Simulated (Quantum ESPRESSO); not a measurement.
AlInSb2 (P-4m2) under strain

```
CELL_PARAMETERS angstrom
      4.50617     0.00000     0.00000
      0.00000     4.50617     0.00000
      0.00000     0.00000     6.34882
ATOMIC_POSITIONS crystal
  Al 0.00000 0.00000 0.00000
  In 0.50000 0.50000 0.50000
  Sb 0.00000 0.50000 0.23337
  Sb 0.50000 0.00000 0.76663
```
Geometry: a computed entry of the Materials Project; it was not checked against measured cells. It is AlInSb2 in P-4m2; whether this form has been observed was not checked. Stability against distortions was not tested.

Isotropic strain: all lattice vectors are scaled together, so the volume changes by about three times as much; fractional positions kept.

Method: field gradients by the PAW reconstruction of the field gradient on a scalar-relativistic PBE ground state (a modified build of Quantum ESPRESSO, JTH datasets), 20 Ha, k-mesh 5×5×4 through Γ. Values are those of the named site's first atom. Cores are frozen. Against all-electron runs on small test molecules, this scheme's |Vzz| missed by −7 % on Al, −17 % on In. Sb had no test against all-electron runs. Spin–orbit coupling is left out, a limit on In, Sb.

| lattice scale factor | Vzz Sb (a.u.) |
|---|---|
| 0.98 | -0.341 |
| 0.99 | -0.313 |
| 1 | -0.287 |
